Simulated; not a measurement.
# Relaxing ThAs in the WC-type structure

Method: LDA, scalar-relativistic; no spin polarisation; PAW, 420 eV, Γ-centred 10×10×8 mesh, 0.05 eV Gaussian smearing; PAW files: the program's generated set soft_2.

This is a trial structure; measured cells of the compound in the Crystallography Open Database are in space group Fm-3m (rock salt).

The first cell:

```yaml
crystal:
  lattice:
    - [4.14394, 0.00000, 0.00000]
    - [-2.07197, 3.58876, 0.00000]
    - [0.00000, 0.00000, 4.04428]
  atoms:
    - { symbol: Th, position: [0.00000, 0.00000, 0.00000] }
    - { symbol: As, position: [0.66667, 0.33333, 0.50000] }
```

The first steps of the search for zero pressure:

```csv
run,level,k-mesh,kind,V (Å³/atom),P (GPa),gap on the mesh (eV)
1,LDA,6×6×6,fixed cell,30.07,-11.0,metal
2,LDA,6×6×6,"shape and atoms relaxed, volume fixed",30.07,-10.5,metal
```

Problem. At which volume does LDA reach zero pressure?

Solution. 26.00 Å³/atom, about 13.5 % under the start.

The steps that followed:

```csv
run,level,k-mesh,kind,V (Å³/atom),P (GPa),E − E(final) (meV/atom),gap on the mesh (eV)
3,LDA,6×6×6,"shape and atoms relaxed, volume fixed",28.57,-7.6,–,metal
4,LDA,6×6×6,"shape and atoms relaxed, volume fixed",27.14,-3.9,–,metal
5,LDA,6×6×6,"shape and atoms relaxed, volume fixed",26.00,-0.1,–,metal
6,LDA,10×10×8,"shape and atoms relaxed, volume fixed",26.00,0.0,0.0,metal
```

The cell is relaxed to zero pressure at this level.

The final structure (symmetry read at 0.01 Å). It takes space group P-6m2 (No. 187, hexagonal). The conventional cell has a = 3.959 Å, b = 3.959 Å, c = 3.832 Å, α = 90.00°, β = 90.00°, γ = 120.00°. Th (site symmetry -6m2) has 6 As at 2.98 Å as nearest neighbours. As (site symmetry -6m2) has 6 Th at 2.98 Å as nearest neighbours. (Shells end 15 % past the nearest neighbour.)

```tsv
atom	site	symmetry	x	y	z
Th	1a	-6m2	0.0000	0.0000	0.0000
As	1f	-6m2	0.6667	0.3333	0.5000
```

At the final geometry the gap, band path included, is zero (metallic). Against the elements' standard states, run alike and uncorrected, the formation energy is -1.13 eV/atom. The runs in the table took roughly 2.2 core-minutes.

**Reading the result.**

With 27 valence electrons in the calculation's cell and no magnetic order, the bands, two electrons each, can't all be full or empty: band theory demands a metal. (Only strong correlation, outside this picture, could make a Mott insulator of it.) A formal count (Th⁴⁺, As³⁻) leaves 1 electron a formula unit beyond the anions' closed shells. It goes into the bands above the anion p states, which fits the metal found.

These numbers lack spin–orbit coupling. Spin polarisation wasn't tried.
